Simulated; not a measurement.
KNbO3 (cubic perovskite)

```yaml
crystal:
  lattice:
    - [4.02662, 0.00000, 0.00000]
    - [0.00000, 4.02662, 0.00000]
    - [0.00000, 0.00000, 4.02662]
  atoms:
    - { symbol: K, position: [0.00000, 0.00000, 0.00000] }
    - { symbol: Nb, position: [0.50000, 0.50000, 0.50000] }
    - { symbol: O, position: [0.00000, 0.50000, 0.50000] }
    - { symbol: O, position: [0.50000, 0.50000, 0.00000] }
    - { symbol: O, position: [0.50000, 0.00000, 0.50000] }
```

The relaxed cell is deformed in two ways at once: its volume V is scaled, and at that volume it is stretched along z (the c axis of the conventional cell) so that c/a changes. Fractional atomic positions are held.

All values below come from PBE (plane waves to 420 eV, PAW, scalar-relativistic). k mesh 8×8×8 (Γ-centred), Fermi-Dirac smearing 0.05 eV. Stress and pressure are positive under compression. KNbO3 is run without spin polarisation. KNbO3 was relaxed with its symmetry unable to fall. The PAW data are the program's earlier set. This is a high-temperature form of KNbO3.

At one point of the scan the stress tensor (GPa) is:

```
   -1.8      0.0      0.0
    0.0     -1.8      0.0
    0.0      0.0     -8.8
```

Task: Which point is it?
A. V/V₀ = 1.027, (c/a)/(c/a)₀ = 0.973
B. V/V₀ = 1.027, (c/a)/(c/a)₀ = 0.987
C. V/V₀ = 1.027, (c/a)/(c/a)₀ = 1.027
D. V/V₀ = 1.040, (c/a)/(c/a)₀ = 1.027

Result: C, V/V₀ = 1.027, (c/a)/(c/a)₀ = 1.027

(Under strain, the slope of the energy per volume gives the stress and its curvature an elastic modulus.)
